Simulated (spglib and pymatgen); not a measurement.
BaSi structure problem

An unreduced description of a crystal follows.

```cif
data_Ba2Si2
_chemical_formula_sum 'Ba2 Si2'
_space_group_name_H-M_alt 'P 1'
_space_group_IT_number 1
_cell_length_a 6.57216
_cell_length_b 12.81574
_cell_length_c 12.12541
_cell_angle_alpha 18.891
_cell_angle_beta 22.708
_cell_angle_gamma 29.215
loop_
_space_group_symop_operation_xyz
  'x, y, z'
loop_
_atom_site_label
_atom_site_type_symbol
_atom_site_fract_x
_atom_site_fract_y
_atom_site_fract_z
_atom_site_occupancy
Ba1 Ba 0.80719 0.85791 0.82380 1
Ba2 Ba 0.80719 0.35791 0.04358 1
Si1 Si 0.80719 0.35791 0.74083 1
Si2 Si 0.80719 0.85791 0.12655 1
```

Task: Reduce this cell to its standard setting and name the space group.

Result: Orthorhombic, point group mmm, Pearson symbol oS8; the primitive cell holds 4 atoms. Sites, in one of the equivalent choices of origin:

Space group Cmcm (No. 63); a = 5.074 Å, b = 12.125 Å, c = 4.149 Å, α = 90.00°, β = 90.00°, γ = 90.00°

```json
[
 {"atom": "Ba", "site": "4c", "symmetry": "m2m", "x": "0.0000", "y": "0.1401", "z": "0.7500"},
 {"atom": "Si", "site": "4c", "symmetry": "m2m", "x": "0.0000", "y": "0.5571", "z": "0.2500"}
]
```

The structure is the DFT-relaxed one (GGA, GGA+U or r2SCAN) of Materials Project entry mp-2499. Analysis: spglib and pymatgen, 0.01 Å.
